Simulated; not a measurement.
YbSi₂Au₂:
```yaml
crystal:
  lattice:
    - [-2.13915, 2.13915, 5.04388]
    - [2.13915, -2.13915, 5.04388]
    - [2.13915, 2.13915, -5.04388]
  atoms:
    - { symbol: Au, position: [0.75000, 0.25000, 0.50000] }
    - { symbol: Au, position: [0.25000, 0.75000, 0.50000] }
    - { symbol: Yb, position: [0.00000, 0.00000, 0.00000] }
    - { symbol: Si, position: [0.38693, 0.38693, 0.00000] }
    - { symbol: Si, position: [0.61307, 0.61307, 0.00000] }
```

Relaxed with r²SCAN. Special points in fractions of this cell's reciprocal vectors: Γ (0.000, 0.000, 0.000); X (0.000, 0.000, 0.500); P (0.250, 0.250, 0.250); N (0.000, 0.500, 0.000); M (0.500, 0.500, -0.500); S (0.295, 0.705, -0.295); S0 (-0.295, 0.295, 0.295); R (-0.090, 0.090, 0.500); G (0.500, 0.500, -0.090).

Task: List the band energies nearest the Fermi level at these points for DFT-r²SCAN with PAW potentials.

Result: In eV from the Fermi level; about four levels below and three above (degenerate sets whole), none deeper than 8.9 eV; points with the same levels are listed once.

```json
[
 {"k": "Γ", "below": "-0.37 -0.32 -0.32 -0.29", "above": "0.09 0.80 0.80"},
 {"k": "X", "below": "-0.35 -0.33 -0.30 -0.29", "above": "2.76 3.06 3.27"},
 {"k": "P", "below": "-0.34 -0.34 -0.30 -0.29", "above": "2.26 3.80 4.29 4.29"},
 {"k": "N", "below": "-0.34 -0.32 -0.30 -0.29", "above": "0.71 1.59 2.08"},
 {"k": "M", "below": "-0.31 -0.27 -0.27 -0.08", "above": "2.71 2.95 3.42"},
 {"k": "S", "below": "-0.31 -0.31 -0.19 -0.10", "above": "2.20 2.39 2.82"},
 {"k": "R", "below": "-0.35 -0.32 -0.30 -0.28", "above": "2.75 3.04 3.69"}
]
```

Space group I4/mmm. The workflow started from an entry of the Crystallography Open Database (COD). Whether it is the stable phase at ambient conditions was not checked. Symmetry was held in the r²SCAN relaxation; whether a distortion lowers the energy is not shown. The workflow began spin-polarised and lost its moments. The cell computed holds one magnetic atom, so no antiferromagnetic order was within reach. The 4f shell is in the valence. No Hubbard U is applied. Spin–orbit coupling is left out wherever it is not named.

Potentials: the later of the program's two PAW sets.
